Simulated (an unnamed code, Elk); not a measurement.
Core holes on Zn in ZnAu

```
CELL_PARAMETERS angstrom
-3.14700 3.14700 3.14700
3.14700 -3.14700 3.14700
3.14700 3.14700 -3.14700
ATOMIC_POSITIONS crystal
Zn 0.50000 0.00000 0.00000
Zn 0.00000 0.50000 0.00000
Zn 0.00000 0.00000 0.50000
Zn 0.50000 0.50000 0.50000
Au 0.00000 0.00000 0.00000
Au 0.50000 0.50000 0.00000
Au 0.50000 0.00000 0.50000
Au 0.00000 0.50000 0.50000
```

The cell is entry 1510322 of the Crystallography Open Database, unrelaxed.

All numbers are LDA results (scalar-relativistic) from Elk 11.2.3 (with local patches), with a Γ-centred 6×6×6 k mesh, Fermi–Dirac smearing of 0.082 eV, R·Kmax = 7, lmax = 8, sphere radii Zn 2.25, Au 2.63 bohr, no spin polarisation. Methods: all-electron APW+lo with Dirac cores.

Spin–orbit coupling is left out of the bands (the Dirac cores keep it), which matters for the heavy atoms. Elk's basis wasn't converged run by run.

Part or all of an electron is taken from a core state of atom 1 (Zn) and put into the lowest empty bands, so the cell stays neutral. The hole repeats at 5.5 Å and is shared by both spins, which makes its energy higher than that of a spin-polarised hole, most of all for deep s shells.

PAW puts the pressure of this cell at -6.92 GPa.

| hole | ground-state level below the Fermi level (eV) | ΔE per electron (eV) | level below the new Fermi level (eV) | valence charge drawn into the sphere (e) |
| --- | --- | --- | --- | --- |
| 0.50 in 2p3/2 | 992.35 | 1005.42 | 1018.94 | 0.334 |
| 1.00 in 2p3/2 | 992.35 | 1018.96 | ? | ? |

Question: What belongs in the row "1.00 in 2p3/2", column "level below the new Fermi level (eV)"?

Answer: 1046.49.

Question: Give the missing entry: row "1.00 in 2p3/2", column "valence charge drawn into the sphere (e)".

Answer: 0.664.

Question: Which two entries should agree by Slater's transition-state argument, and do they?

Answer: The level at half a hole and the energy of the whole hole: 1018.94 against 1018.96 eV, a difference of -0.02 eV. The whole hole costs 26.6 eV more than the depth of the ground-state level.

Question: What does the unnamed code give on PAW files with a hole dataset, in the same cell and mesh (cutoff 420 eV, files made under PBE, valence without spin)?

Answer: 2s 1171.96 eV, 1s 9645.77 eV, 2p 1025.13 eV. For p, d and f shells these are weighted means of the spin–orbit lines, which lie above the line of higher j. The two programs treat the hole's spin and the core's relativity in different ways, so their absolute values needn't agree.

Question: Replace the atom by Ga (the equivalent core). How alike is the screening?

Answer: The sphere gains 0.718 e over the ground state, against 0.664 e of valence charge with the whole hole.

Wall times with 8 atoms in the input: unnamed code (2 runs), 22 to 33 s each. They ran on 2 threads of Arm Neoverse N1. The hosts were shared, and the unnamed code was a development build.
